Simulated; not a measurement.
AlN (rock salt, Fm-3m), the unnamed program at the PBE level (PAW). The conduction-band minimum lies at X, with 3 equivalent valleys. Second derivatives d²E/dk² of the lowest band at one valley (eV·Å²), along Cartesian directions:

```json
[
 {"direction": "[100]", "d²E/dk²": "13.22"},
 {"direction": "[010]", "d²E/dk²": "22.98"},
 {"direction": "[001]", "d²E/dk²": "22.98"},
 {"direction": "[110]", "d²E/dk²": "18.10"},
 {"direction": "[101]", "d²E/dk²": "18.10"},
 {"direction": "[011]", "d²E/dk²": "22.94"}
]
```

Find the principal effective masses, the density-of-states mass and the conductivity mass.

Off-diagonal terms follow from H_xy = H[110] − (H_xx + H_yy)/2, and m*/mₑ = 7.620 eV·Å² over each eigenvalue: 0.33, 0.33, 0.58. One valley's DOS mass (m₁m₂m₃)^(1/3) = 0.40, conductivity mass 3/(Σ 1/mᵢ) = 0.39 mₑ.

What effective density of states Nc follows at 300 K for parabolic valleys?

Nc = 2.509e19 × 3 × (0.40)^(3/2) ≈ 1.9e19 cm⁻³.

This is a known high-pressure phase of the composition, computed here at zero pressure and temperature. The cell was relaxed with PBE under the symmetry of its start; whether a distortion lowers the energy is not shown.

Potentials: the earlier of the program's two PAW sets.

Edges and masses are those of Kohn–Sham bands, whose gap is no quasiparticle gap.
